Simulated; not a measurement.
# Sr₃Ca: what symmetry allows forces and stress to be

```yaml
crystal:
  lattice:
    - [5.94503, 0.00192, -0.22302]
    - [0.00192, 6.30436, 0.00192]
    - [-0.22302, 0.00192, 5.94503]
  atoms:
    - { symbol: Sr, position: [0.99108, 0.49496, 0.50368] }
    - { symbol: Sr, position: [0.50512, 0.00000, 0.49488] }
    - { symbol: Sr, position: [0.49632, 0.50504, 0.00892] }
    - { symbol: Ca, position: [0.00749, 0.00000, 0.99251] }
```

All numbers below come from DFT PBEsol, scalar-relativistic, plane waves, PAW.

Cutoff 420 eV; k points 6×6×6 on the computed 4-atom cell (Γ-centred); Gaussian smearing, width 0.10 eV; no spin polarisation.

This distorted cell has space group C2, with 2 operations.

Problem. Without a calculation: in which directions can each atom feel a force?

Solution. A force must be left unchanged by every operation that keeps its atom in place, so it lies in the space that those operations leave fixed. Atoms that the group maps onto each other feel forces of one size.
| atom | site symmetry | operations at the site | equivalent to atom | allowed force (Cartesian) |
| --- | --- | --- | --- | --- |
| Sr1 | 1 | 1 | 1 | any direction |
| Sr2 | 2 | 2 | 2 | along (0.71, 0.00, -0.71) |
| Sr3 | 1 | 1 | 1 | any direction |
| Ca4 | 2 | 2 | 4 | along (0.71, 0.00, -0.71) |

That leaves 5 independent force components of 12, tied by 1 condition that the forces sum to zero, so 4 remain. A relaxation in this cell that keeps the symmetry moves the atoms in these directions alone.

Problem. And the stress tensor?

Solution. It must be invariant under the point group, which leaves 4 independent components: xx = zz, yz = xy.

Problem. Do the computed values obey this?

Solution. Yes. Forces (eV/Å):
```
Sr1  0.122  0.046  0.001
Sr2 -0.062  0.000  0.062
Sr3 -0.001 -0.046 -0.122
Ca4 -0.059  0.000  0.059
```

Stress (GPa, compression positive, xx yy zz yz xz xy): -1.16 -1.67 -1.16 -0.01 0.83 -0.01. The program imposes the same operations on density, forces and stress, so this confirms the analysis and is no independent test of the calculation.

Timing: the PBEsol single point behind this (4 atoms in its input) took 29 s of wall time on one thread (processor not recorded). The program was a development build.
